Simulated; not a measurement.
**Polymorphs of Li3PrSb2**

Theory: DFT PBE, scalar-relativistic, plane waves, PAW, and for the lanthanide a 4f-in-core norm-conserving potential. Settings: cutoff 660 eV, Γ-centred meshes spaced at most about 0.3 Å⁻¹, and about 0.25 Å⁻¹ or finer for metals (2π included), Gaussian smearing. No spin polarisation.

Formation energies are uncorrected and refer to the elements' standard structures at the same level.

These are static total energies at zero pressure. The comparison covers the computed candidates alone. Spin–orbit coupling, which can matter for Sb, is left out.

Invented guesses were relaxed alike, and ends that match in structure were merged. ΔE counts from the first row. Coordination counts Sb atoms around Li and Pr (those within 1.25 times the shortest such distance or 1.15 times the sum of covalent radii, 1.27 where that leaves under three; the shortest distance is added where it exceeds 1.18 times the sum of covalent radii; a slash parts the counts of unlike sites). The ends were matched against large subsets of the Crystallography Open Database and the Materials Project, so a missing match doesn't prove that a structure is unreported.

| # | reached from | type and space group | atoms | Å³/atom | coordination | ΔE (meV/atom) | gap on mesh (eV) | in databases |
| --- | --- | --- | --- | --- | --- | --- | --- | --- |
| 1 | HoB2Ir3 type (P6/mmm) | P6/mmm (No. 191) | 6 | 23.0 | Li 4, Pr 6 | 0 | 0.00 | no match |
| 2 | random cell | P4/mmm (No. 123) | 6 | 21.7 | Li 4/8 from 3.6 Å, Pr 8 | 136 | 0.00 | no match |
| 3 | Li3Tl2Cd type (P4/mmm) | P4/mmm (No. 123) | 6 | 23.4 | Li 4/8 from 3.2 Å, Pr 2 | 215 | 0.00 | no match |
| 4 | random cell | P6mm (No. 183) | 6 | 26.4 | Li 1/6 from 3.4 Å, Pr 6 | 337 | 0.00 | no match |
| 5 | random cell | P6/mmm (No. 191) | 6 | 56.7 | Li 6 from 4.6 Å/12 from 7.1 Å, Pr 6 | 999 | 0.00 | no match |

The lowest: Space group P6/mmm (No. 191), hexagonal, a = 5.949 Å, c = 4.495 Å. Li has 4 Sb at 2.83 Å, 4 Li at 2.97 Å and 4 Pr at 3.73 Å; Pr has 6 Sb at 3.43 Å and 12 Li at 3.73 Å; Sb is surrounded by 6 Li at 2.83 Å, 3 Sb at 3.43 Å and 3 Pr at 3.43 Å. Its energy over the elements is −0.53 eV/atom. It lies below the elements, which doesn't yet make it stable against other compounds or structures. An observed structure of this formula, if there is one, may be missing.

```cif
data_structure
_symmetry_space_group_name_H-M 'P6/mmm'
_symmetry_Int_Tables_number 191
_cell_length_a 5.9486
_cell_length_b 5.9486
_cell_length_c 4.4952
_cell_angle_alpha 90.000
_cell_angle_beta 90.000
_cell_angle_gamma 120.000
_cell_volume 137.76
loop_
_atom_site_label
_atom_site_type_symbol
_atom_site_symmetry_multiplicity
_atom_site_Wyckoff_symbol
_atom_site_fract_x
_atom_site_fract_y
_atom_site_fract_z
_atom_site_occupancy
Li1 Li 3 f 0.00000 0.50000 0.00000 1
Pr1 Pr 1 b 0.00000 0.00000 0.50000 1
Sb1 Sb 2 d 0.33333 0.66667 0.50000 1
```

The second: Space group P4/mmm (No. 123), tetragonal, a = 4.492 Å, c = 6.456 Å. Around Li on a site of symmetry 4/mmm lie 4 Li at 2.25 Å, 2 Pr at 3.23 Å and 8 Sb at 3.60 Å; Li on a site of symmetry mmm is surrounded by 2 Li at 2.25 Å and 4 Sb at 2.82 Å; Pr is surrounded by 2 Li at 3.23 Å and 8 Sb at 3.52 Å; Sb is surrounded by 4 Li at 2.82 Å, 1 Sb at 3.05 Å, 1 Sb at 3.40 Å, 4 Pr at 3.52 Å and 4 Li at 3.60 Å. Counting Sb atoms around Li and Pr, the first has Li 4, Pr 6 and the second has Li 4/8 from 3.6 Å, Pr 8. The second holds Sb–Sb pairs (shortest 3.05 Å); in the first the shortest Sb–Sb distance is 3.43 Å. Cells relaxed within their symmetry can be saddle points. Some candidate types were left out of the draw beforehand, so a known form may be missing.

The lanthanide is trivalent by construction, without f bands, f moments or other valences. The reference runs of the other elements, and any phases without the lanthanide, used 420 eV, which shifts energies against them by under 10 meV/atom. The lanthanide's reference is the lowest of its hcp, dhcp and fcc cells.
